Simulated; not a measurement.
Convex hull of P–N

The calculation used an electronic-structure code, DFT PBE, scalar-relativistic, plane waves, PAW. Settings: cutoff 420 eV, Γ-centred meshes spaced at most about 0.3 Å⁻¹, and about 0.25 Å⁻¹ or finer for metals (2π included), Gaussian smearing. No spin polarisation.

The zero of energy is the elements' standard structures at the same level (N₂ as a molecule); no fitted shifts are applied. The references include black phosphorus.

These are static total energies at zero pressure. Weakly bound directions are ill-defined at this level, which has no dispersion term (P3N P31m, P3N2 P-62m, PN Imm2, P2N3 P-3m1). Kohn–Sham gaps at this level usually fall short of measured ones. In P5N2 P2/m, P2N Fmmm, P3N2 P-62m, P2N3 P-3m1 an odd number of electrons in the primitive cell allows no gap without spin; a larger cell or a magnetic state could open one. A magnetic state wasn't ruled out in cells without spin, among them P2N3 P-3m1, PN2 P4_2/mnm. The reference form of P is held partly by dispersion forces, which this level lacks.

Database cells and invented structures were relaxed alike (other known phases may be missing); the table has the lowest at each composition. The lowest database cell of P (-0.001) lies slightly below the reference, and the hull starts from that value.

```csv
phase,lowest structure,reached from,V (Å³/atom),ΔE_f (eV/atom),above hull (eV/atom),gap on mesh (eV)
P3N,P31m (No. 157),random cell with space group P3,38.7,0.452,0.556,3.31
P5N2,P2/m (No. 10),"5-, 6-connected net, elements by coordination",14.2,0.310,0.428,0.00
P2N,Fmmm (No. 69),"4-, 6-connected net, elements by coordination",11.7,0.776,0.913,0.00
P5N3,Im-3m (No. 229),Fe5Co3 type (Im-3m),10.8,1.648,1.803,0.00
P3N2,P-62m (No. 189),random cell with space group P3,11.9,0.378,0.543,0.00
PN,Imm2 (No. 44),"3-, 4-connected net, elements by coordination",18.7,-0.009,0.197,1.48
P2N3,P-3m1 (No. 164),A-type sesquioxide type (P-3m1),10.6,0.351,0.599,0.00
P3N5,C2/c (No. 15),a cell as deposited in COD,12.6,-0.258,0.000,3.56
PN2,P4_2/mnm (No. 136),"marcasite type (Pnnm), changed on relaxing",7.9,0.379,0.608,0.00
```

On the hull of the phases computed: P3N5.

PN in this cell would release 197 meV/atom by parting into 20.0 % P + 80.0 % P3N5 (shares of atoms). P5N2 in this cell would release 0.43 eV/atom by parting into 54.3 % P + 45.7 % P3N5 (shares of atoms). P3N2 in this cell would release 0.54 eV/atom by parting into 36.0 % P + 64.0 % P3N5 (shares of atoms). Some candidate types were left out of the draw beforehand, so a known form may be missing.
